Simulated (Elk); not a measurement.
Structure from Materials Project entry mp-11568 (possibly hypothetical), not relaxed further.

A run on SmTl: DFT, AM05, all-electron APW+lo, Dirac cores, scalar-relativistic bands (Elk 11.2.3 with local patches). The input:

```
tasks
  0
  110
  115
  15
  195

xctype
  30

rgkmax
  8.0

gmaxvr
  16.0

lmaxapw
  10

lmaxo
  7

lmaxi
  3

nrmtscf
  2.0

nempty
  8

epspot
  1e-06

epsengy
  1e-05

maxscl
  120

hmaxvr
  6.0

lradstp
  4

swidth
  0.001

reducebf
  0.5

spinpol
  .true.

tforce
  .true.

sppath
  './'

avec
  7.31286971598 0.00000000000 0.00000000000
  0.00000000000 7.31286971598 0.00000000000
  0.00000000000 0.00000000000 7.31286971598

atoms
  2
  'Sm.in'
  1
  0.000000000000 0.000000000000 0.000000000000   0.000 0.000 -0.500
  'Tl.in'
  1
  0.500000000000 0.500000000000 0.500000000000   0.000 0.000 0.000

ngridk
  9 9 9
```

Sphere radii set in the species files: Sm 2.80, Tl 2.80 bohr.

Messages:

```
Error(init0): requested spin-polarised run with spin-unpolarised
 exchange-correlation functional
```

Task: Did this run give a result to trust?

Result: No result was made: Error(init0): requested spin-polarised run with spin-unpolarised exchange-correlation functional.

The Elk run behind this (2 atoms in its input) lasted 0.03 s of wall time on one thread (processor not recorded).
